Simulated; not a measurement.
Consider the following.

MoSe$_{2}$:
```xyz
3
Lattice="0.0000 3.0554 3.0554 3.0554 0.0000 3.0554 3.0554 3.0554 0.0000" Properties=species:S:1:pos:R:3 pbc="T T T"
Mo     0.0000     0.0000     0.0000
Se     1.5277     1.5277     1.5277
Se     4.5831     4.5831     4.5831
```

This is the PBEsol-relaxed structure.

Problem. All from PBEsol in a plane-wave PAW code, unless another level is named. Predict the electronic character.

Solution. metallic (no gap).

Problem. And the density of states at the Fermi level?

Solution. 1.3 states/eV per atom (mean over ±0.08 eV).

Problem. Give the formation energy from the elements (no fitted shifts).

Solution. -43 meV/atom.

Problem. Predict the gap with spin–orbit coupling.

Solution. none (metallic).

Space group Fm-3m (fluorite or antifluorite type). A made-up cell: these elements were put on the sites of a structure type; neither database checked (COD, Materials Project) lists it. It is not the phase usual at ambient conditions (space group No. 194). Symmetry was held in the PBEsol relaxation; of distortions, only those at the zone centre were tested. The run is not spin-polarised. The references are the lowest solids computed at this level, not always the standard phases. Spin–orbit coupling is left out wherever it is not named.

Potentials: the earlier of the program's two PAW sets. The files were generated under PBE; for other functionals the program regenerates the frozen cores, and for LDA and PBEsol the local potential too.
